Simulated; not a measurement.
Input file for the program:

Input:
```yaml
crystal:
  lattice:
    - [0.0, 1.7589825062, 1.7589825062]
    - [1.7589825062, 0.0, 1.7589825062]
    - [1.7589825062, 1.7589825062, 0.0]
  atoms:
    - { symbol: Cu, position: [0.0, 0.0, 0.0] }
kpoints:
  mp_grid: { grid: [20, 20, 20] }
  band_path:
    path:
      - [[0.0, 0.0, 0.0], [0.5, 0.0, 0.5], [0.625, 0.25, 0.625]]  # Γ-X-U
      - [[0.375, 0.375, 0.75], [0.0, 0.0, 0.0], [0.5, 0.5, 0.5], [0.5, 0.25, 0.75], [0.5, 0.0, 0.5]]  # K-Γ-L-W-X
    npoints: 18
basis: { xc_grid: 2 }
hamiltonian:
  xc: lda
  pseudopotentials: { paw: { folder: ./paw }, kind: paw }
scf:
  n_extra_bands: 8
  convergence: { dr2_threshold: 0.0000000001 }
  occupations: { method: gaussian, width: 0.1 }
checkpoint: { write: metal.run }
output:
  forces: true
  stress: true
  eigenvalues: true
  cutoff_correction: 700 eV
  dos:
    e_range: [-15.0, 12.0]
    de: 0.05
    nscf_kmesh: { grid: [30, 30, 30] }
    projected: { site_lists: { cell: [Cu] } }
```

Output (shortened):

```
Pseudopotential: Cu, paw, valence charge 19
Functional definition: SPW92
Crystal: 1 atoms, lattice volume = 10.885 Å³
Basis set: ecut = 420 eV, 181 PW (Γ), exchange–correlation on 36×36×36 points (8 copies of the dense FFT grid, shifted against one another)
Bands: 18, of which v1, the nominal top of the filled ones, is band 10 counted from 1 (9 counted from 0)
Symmetry: 48 space group operations
Space group: Fm-3m (ITA 225), of the structure as read, at distance tolerance 2.2e-5 Å
k-points: 256 of 8000
SCF iter   1: F=—  HF=-6556.902467 eV  |F-HF|=—  |Δ(HF+E_count)|=         —  Δρ=3.11e-1  dr2=6.07e0  ethr=3.10e-3  ⟨swp⟩=5.0  Hψ=22307  notcnv=0  defer=172
preconditioner: auto → none
SCF iter   2: F=—  HF=-6555.745915 eV  |F-HF|=—  |Δ(HF+E_count)|=    1.16e0  Δρ=3.24e-2  dr2=8.30e-2  ethr=3.10e-3  ⟨swp⟩=2.9  Hψ=10357  notcnv=0  defer=831
SCF iter   3: F=—  HF=-6555.727188 eV  |F-HF|=—  |Δ(HF+E_count)|=   1.87e-2  Δρ=1.84e-2  dr2=2.44e-2  ethr=4.37e-4  ⟨swp⟩=1.2  Hψ=6326  notcnv=0  defer=831
SCF iter   4: F=—  HF=-6555.723670 eV  |F-HF|=—  |Δ(HF+E_count)|=   3.52e-3  Δρ=1.06e-3  dr2=5.40e-5  ethr=1.29e-4  ⟨swp⟩=1.0  Hψ=3775  notcnv=0  defer=831
SCF iter   5: F=—  HF=-6555.723692 eV  |F-HF|=—  |Δ(HF+E_count)|=   2.14e-5  Δρ=1.09e-4  dr2=2.23e-7  ethr=2.84e-7  ⟨swp⟩=2.0  Hψ=4991  notcnv=0  defer=831
SCF iter   6: F=—  HF=-6555.723692 eV  |F-HF|=—  |Δ(HF+E_count)|=   8.15e-9  Δρ=3.64e-5  dr2=8.74e-8  ethr=1.17e-9  ⟨swp⟩=2.0  Hψ=6222  notcnv=0  defer=831
SCF iter   7: F=-6555.723692 eV  HF=-6555.723692 eV  |F-HF|=2.27e-11  |Δ(HF+E_count)|=   1.92e-8  Δρ=6.08e-7  dr2=2.39e-11  ethr=1.00e-12  ⟨swp⟩=8.1  Hψ=23199  notcnv=0
SCF 1 converged in 7 iterations: F = -6555.723692 eV  dr2 = 2.39e-11
NSCF: frozen V_eff on 110 k-points
NSCF: frozen V_eff on 752 k-points
SCF converged after 7 iterations
Free energy (F): -6555.723692 eV
Harris-Foulkes:  -6555.723692 eV  (|F-HF|=2.27e-11)
Internal energy: -6555.722400 eV  (E = F + TS)
E sigma→0 (E₀):  -6555.723046 eV
Entropy (-TS):   -0.001292 eV (-1.292 meV/atom)
Estimated correction to a cutoff of 700 eV: -0.002180 eV
Fermi energy:    17.673491 eV
--- Per-component energies (eV) ---
  E_band       = -342.480067
  E_kinetic    = 264.297518
  E_local      = -4354.352909  (includes V_loc(G=0)·N_el)
  E_nonlocal   = 892.462555
  E_hartree    = 1843.519917
  E_xc         = -69.666912
  E_vxc        = -90.317559  (∫ρ·V_xc dr)
  E_paw        = -1745.054475  (= ΣΔE_a)
  E_vpaw       = -741.610148  (= ΣTr[D̂ρ^β])
  E_aug_tail   = 0.001048  (compensation charges beyond the density's cutoff)
  E_ewald      = -3387.378803
  E_core_change = 0.449661  (= ΣΔE_core)
  E_smearing   = -0.001292  (= −TS)
  E_closure    =  0.000000  (closes the sum)
  Σ components = -6555.723692   (vs F -6555.723692, Δ=0.00e0)
  [band-id]    e_kinetic+e_local+e_nonlocal+2·e_hartree+e_vxc+e_vpaw+e_augmentation_tail = -342.479661   (vs E_band -342.480067, Δ=4.06e-4)
--- Forces (eV/Å), atoms counted from 1 ---
  atom   1  Cu     0.00000000     0.00000000     0.00000000
  max |Σ_I F_I| component: 0.0 eV/Å
--- Stress (GPa, compression-positive) ---
        0.001244       0.000000       0.000000
        0.000000       0.001244       0.000000
        0.000000       0.000000       0.001244
  P = ⅓ Tr σ = 0.0012 GPa (0.012 kbar)
--- Band table (eV; the first three rows and the last of 256) ---
  k-point 0: bands = ["-94.2593", "-51.9896", "-51.9896", "-51.9896", "7.6465", "14.3874", "14.3874", "14.3874", "15.3495", "15.3495", "41.0762", "44.0465", "44.0465", "44.0465", "46.6980", "46.6980", "46.6980", "50.5825"]
  k-point 1: bands = ["-94.2588", "-51.9933", "-51.9901", "-51.9901", "7.7431", "14.3648", "14.4075", "14.4075", "15.3413", "15.3413", "40.6251", "42.7394", "43.7398", "43.7398", "47.1206", "47.1206", "47.8864", "51.0953"]
  k-point 2: bands = ["-94.2573", "-52.0041", "-51.9917", "-51.9917", "8.0302", "14.3020", "14.4614", "14.4614", "15.3228", "15.3228", "38.6579", "41.9572", "43.1386", "43.1386", "48.0664", "48.0664", "48.4893", "52.8209"]
  k-point 255: bands = ["-94.2304", "-52.0901", "-52.0901", "-52.0479", "13.1124", "13.7994", "13.7994", "15.2967", "16.1632", "24.1805", "24.1805", "26.4602", "27.1081", "47.1071", "47.1071", "48.5309", "53.5787", "66.5919"]
```

Cost: roughly 14 core-seconds on shared cores.

The cell was relaxed with LDA under the symmetry of its start. The run is not spin-polarised.

Potentials: the earlier of the program's two PAW sets. The files were generated under PBE; for other functionals the program regenerates the frozen cores, and for LDA and PBEsol the local potential too.

The program is a plane-wave DFT code.
